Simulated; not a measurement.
A run. Input:

Input:
```yaml
crystal:
  lattice:
    - [5.8099571985, 0.0, 0.0]
    - [0.0, 5.8099571985, 0.0]
    - [0.0, 0.0, 30.0]
  periodic: [true, true, false]
  atoms:
    - { symbol: Si, position: [0.0, 0.0, 0.5] }
    - { symbol: Si, position: [0.5, 0.5, 0.5] }
    - { symbol: Si, position: [0.1412083062, 0.6412083062, 0.5321994421] }
    - { symbol: Si, position: [0.8587916938, 0.3587916938, 0.5321994421] }
    - { symbol: Si, position: [0.6412083062, 0.8587916938, 0.4678005579] }
    - { symbol: Si, position: [0.3587916938, 0.1412083062, 0.4678005579] }
kpoints:
  mp_grid: { grid: [12, 12, 1] }
basis: { xc_grid: 2 }
hamiltonian:
  xc: pbe
  pseudopotentials: { kind: paw }
scf:
  occupations: { method: gaussian, width: 0.05 }
relax:
  f_tol: 0.005
  max_steps: 150
output:
  eigenvalues: true
  stress: true
  write_potential: true
  volumetric_format: []
```

Output (shortened):

```
WARN output.stress: scf.convergence.dr2_threshold = 2.5e-8 eV (the default of a walk held to its f_tol) is looser than the 6e-10 eV advised for a printed …
Pseudopotential: Si, paw, valence charge 4
Functional definition: PBE
Crystal: 6 atoms, lattice volume = 1012.668 Å³
Basis set: ecut = 420 eV, 19817 PW (Γ), exchange–correlation on 80×80×432 points (8 copies of the dense FFT grid, shifted against one another)
Bands: 18, of which v1, the nominal top of the filled ones, is band 12 counted from 1 (11 counted from 0)
Symmetry: 8 space group operations
Space group: P-421m (ITA 113), of the structure as read, at distance tolerance 1.0e-4 Å
k-points: 28 of 144
SCF iter   1: F=—  HF=-3810.290595 eV  |F-HF|=—  |Δ(HF+E_count)|=         —  Δρ=1.68e-3  dr2=5.43e-2  ethr=1.77e-3  ⟨swp⟩=12.9  Hψ=4912  notcnv=0
preconditioner: auto → Resta (q_TF=auto, 1.462 Å⁻¹)
SCF iter   2: F=—  HF=-3810.280980 eV  |F-HF|=—  |Δ(HF+E_count)|=   9.61e-3  Δρ=7.31e-4  dr2=6.77e-3  ethr=2.26e-4  ⟨swp⟩=3.7  Hψ=1166  notcnv=0  defer=44
preconditioner: auto → LDOS
SCF iter   3: F=—  HF=-3810.282182 eV  |F-HF|=—  |Δ(HF+E_count)|=   1.20e-3  Δρ=2.38e-4  dr2=2.14e-3  ethr=2.82e-5  ⟨swp⟩=3.0  Hψ=1145  notcnv=0  defer=44
SCF iter   4: F=—  HF=-3810.281795 eV  |F-HF|=—  |Δ(HF+E_count)|=   3.87e-4  Δρ=4.49e-5  dr2=3.12e-5  ethr=8.91e-6  ⟨swp⟩=2.3  Hψ=716  notcnv=0  defer=44
SCF iter   5: F=—  HF=-3810.281891 eV  |F-HF|=—  |Δ(HF+E_count)|=   9.59e-5  Δρ=1.20e-5  dr2=2.11e-6  ethr=1.30e-7  ⟨swp⟩=3.5  Hψ=1125  notcnv=0  defer=44
SCF iter   6: F=-3810.281894 eV  HF=-3810.281894 eV  |F-HF|=1.89e-7  |Δ(HF+E_count)|=   3.18e-6  Δρ=2.81e-6  dr2=1.48e-7  ethr=2.60e-9  ⟨swp⟩=24.4  Hψ=6321  notcnv=0
SCF 1 converged in 6 iterations: F = -3810.281894 eV  dr2 = 1.48e-7
relax step   1: F+E_penalty+E_count = -3810.28189430 eV  Δ(F+E_penalty+E_count) = +0.000e0 eV  max|allowed force component| = 3.634e-1 eV/Å  Δτ_max = 0.0000 Å  (6 SCF iters, dr2 threshold 6.25e-7 eV, accepted)
Crystal: 6 atoms, lattice volume = 1012.668 Å³
iter 1 solved again at ethr=2.34e-4 eV; its pass at ethr=3.10e-3 eV (dr2=5.62e-2 eV) is discarded
SCF iter   1: F=—  HF=-3810.441101 eV  |F-HF|=—  |Δ(HF+E_count)|=         —  Δρ=1.87e-3  dr2=5.75e-2  ethr=2.34e-4  ⟨swp⟩=2.8  Hψ=2988  notcnv=0  defer=49
preconditioner: auto → Resta (q_TF=auto, 1.462 Å⁻¹)
SCF iter   2: F=—  HF=-3810.427720 eV  |F-HF|=—  |Δ(HF+E_count)|=   1.34e-2  Δρ=7.05e-4  dr2=3.91e-3  ethr=2.34e-4  ⟨swp⟩=3.0  Hψ=837  notcnv=0  defer=49
SCF iter   3: F=—  HF=-3810.427976 eV  |F-HF|=—  |Δ(HF+E_count)|=   2.56e-4  Δρ=3.24e-4  dr2=7.35e-4  ethr=1.63e-5  ⟨swp⟩=2.8  Hψ=879  notcnv=0  defer=49
SCF iter   4: F=—  HF=-3810.428160 eV  |F-HF|=—  |Δ(HF+E_count)|=   1.84e-4  Δρ=6.71e-5  dr2=7.41e-5  ethr=3.06e-6  ⟨swp⟩=2.5  Hψ=838  notcnv=0  defer=49
iter 5 did not close the SCF: its close was put off until two iterations running show no level that it waits for move by more than its bar …
SCF iter   5: F=-3810.428156 eV  HF=-3810.428155 eV  |F-HF|=7.48e-7  |Δ(HF+E_count)|=   4.92e-6  Δρ=1.14e-5  dr2=1.54e-6  ethr=3.44e-8  ⟨swp⟩=28.0  Hψ=7634  notcnv=0
SCF iter   6: F=-3810.428156 eV  HF=-3810.428156 eV  |F-HF|=1.62e-8  |Δ(HF+E_count)|=   9.83e-7  Δρ=1.74e-6  dr2=5.94e-8  ethr=6.42e-9  ⟨swp⟩=12.3  Hψ=4807  notcnv=0
SCF 2 converged in 6 iterations: F = -3810.428156 eV  dr2 = 5.94e-8
relax step   2: F+E_penalty+E_count = -3810.42815580 eV  Δ(F+E_penalty+E_count) = -1.463e-1 eV  max|allowed force component| = 1.761e-1 eV/Å  Δτ_max = 0.1124 Å  (6 SCF iters, dr2 threshold 8.25e-6 eV, accepted)
Crystal: 6 atoms, lattice volume = 1012.668 Å³
SCF iter   1: F=—  HF=-3810.460217 eV  |F-HF|=—  |Δ(HF+E_count)|=         —  Δρ=1.24e-3  dr2=2.22e-2  ethr=1.12e-3  ⟨swp⟩=4.1  Hψ=1727  notcnv=0  defer=51
preconditioner: auto → Resta (q_TF=auto, 1.462 Å⁻¹)
SCF iter   2: F=—  HF=-3810.454066 eV  |F-HF|=—  |Δ(HF+E_count)|=   6.15e-3  Δρ=4.89e-4  dr2=1.63e-3  ethr=9.24e-5  ⟨swp⟩=3.4  Hψ=1432  notcnv=0  defer=53
SCF iter   3: F=—  HF=-3810.454187 eV  |F-HF|=—  |Δ(HF+E_count)|=   1.21e-4  Δρ=1.92e-4  dr2=2.44e-4  ethr=6.80e-6  ⟨swp⟩=2.5  Hψ=793  notcnv=0  defer=53
SCF iter   4: F=—  HF=-3810.454258 eV  |F-HF|=—  |Δ(HF+E_count)|=   7.13e-5  Δρ=4.40e-5  dr2=4.03e-5  ethr=1.02e-6  ⟨swp⟩=2.9  Hψ=977  notcnv=0  defer=53
SCF iter   5: F=-3810.454251 eV  HF=-3810.454251 eV  |F-HF|=2.84e-7  |Δ(HF+E_count)|=   7.53e-6  Δρ=6.11e-6  dr2=4.84e-7  ethr=8.08e-9  ⟨swp⟩=26.8  Hψ=7278  notcnv=0
SCF 3 converged in 5 iterations: F = -3810.454251 eV  dr2 = 4.84e-7
relax step   3: F+E_penalty+E_count = -3810.45425110 eV  Δ(F+E_penalty+E_count) = -2.610e-2 eV  max|allowed force component| = 1.095e-1 eV/Å  Δτ_max = 0.0770 Å  (5 SCF iters, dr2 threshold 1.94e-6 eV, accepted)
Crystal: 6 atoms, lattice volume = 1012.668 Å³
SCF iter   1: F=—  HF=-3810.456537 eV  |F-HF|=—  |Δ(HF+E_count)|=         —  Δρ=2.06e-4  dr2=6.77e-4  ethr=1.24e-5  ⟨swp⟩=3.1  Hψ=1657  notcnv=0  defer=52
preconditioner: auto → Resta (q_TF=auto, 1.462 Å⁻¹)
SCF iter   2: F=—  HF=-3810.456279 eV  |F-HF|=—  |Δ(HF+E_count)|=   2.58e-4  Δρ=7.02e-5  dr2=3.28e-5  ethr=2.82e-6  ⟨swp⟩=3.1  Hψ=1217  notcnv=0  defer=52
SCF iter   3: F=—  HF=-3810.456277 eV  |F-HF|=—  |Δ(HF+E_count)|=   2.07e-6  Δρ=2.96e-5  dr2=4.89e-6  ethr=1.17e-8  ⟨swp⟩=24.7  Hψ=7048  notcnv=0
SCF iter   4: F=-3810.456278 eV  HF=-3810.456278 eV  |F-HF|=8.97e-8  |Δ(HF+E_count)|=   4.69e-7  Δρ=7.61e-6  dr2=4.78e-7  ethr=1.17e-8  ⟨swp⟩=15.5  Hψ=5038  notcnv=0
SCF 4 converged in 4 iterations: F = -3810.456278 eV  dr2 = 4.78e-7
relax step   4: F+E_penalty+E_count = -3810.45627757 eV  Δ(F+E_penalty+E_count) = -2.026e-3 eV  max|allowed force component| = 1.286e-2 eV/Å  Δτ_max = 0.0089 Å  (4 SCF iters, dr2 threshold 2.82e-6 eV, accepted)
Crystal: 6 atoms, lattice volume = 1012.668 Å³
SCF iter   1: F=—  HF=-3810.456351 eV  |F-HF|=—  |Δ(HF+E_count)|=         —  Δρ=2.74e-5  dr2=1.62e-5  ethr=3.68e-7  ⟨swp⟩=2.0  Hψ=1287  notcnv=0
preconditioner: auto → Resta (q_TF=auto, 1.462 Å⁻¹)
SCF iter   2: F=—  HF=-3810.456306 eV  |F-HF|=—  |Δ(HF+E_count)|=   4.53e-5  Δρ=8.64e-6  dr2=8.47e-7  ethr=6.74e-8  ⟨swp⟩=3.1  Hψ=1347  notcnv=0
SCF iter   3: F=—  HF=-3810.456306 eV  |F-HF|=—  |Δ(HF+E_count)|=   8.96e-8  Δρ=4.37e-6  dr2=1.31e-7  ethr=3.53e-9  ⟨swp⟩=2.8  Hψ=848  notcnv=0
SCF iter   4: F=-3810.456306 eV  HF=-3810.456306 eV  |F-HF|=1.43e-9  |Δ(HF+E_count)|=   1.76e-8  Δρ=1.04e-6  dr2=7.78e-9  ethr=1.04e-10  ⟨swp⟩=17.7  Hψ=5117  notcnv=0
SCF 5 converged in 4 iterations: F = -3810.456306 eV  dr2 = 7.78e-9
relax step   5: F+E_penalty+E_count = -3810.45630614 eV  Δ(F+E_penalty+E_count) = -2.858e-5 eV  max|allowed force component| = 3.101e-4 eV/Å  Δτ_max = 0.0010 Å  (4 SCF iters, accepted)
the relaxation is at rest under the 8 symmetry operations that the run kept from its start: a minimum is not shown …
SCF converged after 4 iterations
Stability not checked: this state was not tested for a lower state beside it, because too few of the mixer's solves of this state at the end of the SCF gave a …
Free energy (F): -3810.456306 eV
Harris-Foulkes:  -3810.456306 eV  (|F-HF|=1.43e-9)
Internal energy: -3810.456306 eV  (E = F + TS)
E sigma→0 (E₀):  -3810.456306 eV
Fermi energy:    -4.821255 eV
--- Per-component energies (eV) ---
  E_band       = -226.836362
  E_kinetic    = 231.371986
  E_local      = -10222.296137  (includes V_loc(G=0)·N_el)
  E_nonlocal   = 154.858409
  E_hartree    = 4947.280165
  E_xc         = -324.901907
  E_vxc        = -271.825025  (∫ρ·V_xc dr)
  E_paw        = -3075.228149  (= ΣΔE_a)
  E_vpaw       = -13.504438  (= ΣTr[D̂ρ^β])
  E_aug_tail   = 0.000039  (compensation charges beyond the density's cutoff)
  E_ewald      = 4478.459287
  E_smearing   =  0.000000  (= −TS)
  E_closure    =  0.000000  (closes the sum)
  Σ components = -3810.456306   (vs F -3810.456306, Δ=0.00e0)
  [band-id]    e_kinetic+e_local+e_nonlocal+2·e_hartree+e_vxc+e_vpaw+e_augmentation_tail = -226.834836   (vs E_band -226.836362, Δ=1.53e-3)
--- Forces (eV/Å), atoms counted from 1 ---
  atom   1  Si     0.00000000     0.00000000     0.00000000
  atom   2  Si     0.00000000     0.00000000     0.00000000
  atom   3  Si     0.00009623     0.00009623    -0.00031013
  atom   4  Si    -0.00009623    -0.00009623    -0.00031013
  atom   5  Si     0.00009623    -0.00009623     0.00031013
  atom   6  Si    -0.00009623     0.00009623     0.00031013
  max |Σ_I F_I| component: 0.00e0 eV/Å
--- 2D stress c σ (N/m, compression-positive) ---
       -1.591300       0.000000       0.000000
        0.000000      -1.591300       0.000000
        0.000000       0.000000       0.000000
  P = ½ c Tr σ = -1.5913 N/m
--- Band table (eV; the first three rows and the last of 28) ---
  k-point 0: bands = ["-15.8484", "-12.8251", "-12.6197", "-11.4166", "-11.4166", "-9.4089", "-8.0078", "-8.0078", "-7.7507", "-6.1240", "-5.7158", "-5.2061", "-4.3051", "-4.3051", "-2.8761", "-2.0603", "-1.2291", "-1.2291"]
  k-point 1: bands = ["-15.8211", "-12.9376", "-12.6840", "-11.4102", "-11.2060", "-9.5583", "-8.1236", "-7.8372", "-7.6666", "-6.1933", "-5.6190", "-5.2163", "-4.3298", "-4.2427", "-2.8953", "-2.0253", "-1.2874", "-1.1482"]
  k-point 2: bands = ["-15.7394", "-13.3125", "-12.6393", "-11.3999", "-10.7899", "-9.8599", "-8.3276", "-7.5042", "-7.4712", "-6.4036", "-5.3836", "-5.1862", "-4.4121", "-4.1199", "-2.8790", "-1.9761", "-1.3988", "-0.9757"]
  k-point 27: bands = ["-14.0678", "-14.0678", "-13.7853", "-13.7853", "-8.3809", "-8.3809", "-7.6929", "-7.6929", "-6.8242", "-6.8242", "-5.0399", "-5.0399", "-4.1084", "-4.1084", "-3.2657", "-3.2657", "-2.1574", "-2.1574"]
--- Relaxed structure (5 steps of the walk, 5 accepted, 0 SCFs on fresh bases) ---
  F+E_penalty+E_count = -3810.45630614 eV   max|allowed force component| = 3.101e-4 eV/Å
  cell:  # Å, volume = 1012.6681 Å³
    - [5.8099571985, 0.0, 0.0]
    - [0.0, 5.8099571985, 0.0]
    - [0.0, 0.0, 30.0]
  atoms:
    - { symbol: Si, position: [0.0, 0.0, 0.5] }
    - { symbol: Si, position: [0.5, 0.5, 0.5] }
    - { symbol: Si, position: [0.13631035009321493, 0.6363103500932149, 0.526285977475705] }
    - { symbol: Si, position: [0.8636896499067851, 0.363689649906785, 0.526285977475705] }
    - { symbol: Si, position: [0.6363103500932149, 0.8636896499067851, 0.47371402252429495] }
    - { symbol: Si, position: [0.363689649906785, 0.13631035009321493, 0.47371402252429495] }
```

Cost: roughly 4 core-minutes on shared cores.

This run is a variant of the relaxed cell: strain +4 % along x, +4 % along y, atoms relaxed.

The layer is a hypothetical buckled pentagonal silicon sheet (the penta-graphene type). Before the strain, it has a pair of imaginary modes at Γ (91i cm⁻¹ in PBE), so the symmetric structure is a saddle, not a minimum. The relaxation here kept that symmetry, and the strained layer's phonons were not computed. The strained cell keeps its size and symmetry.

Potentials: the later of the program's two PAW sets.

The program is a plane-wave DFT code.
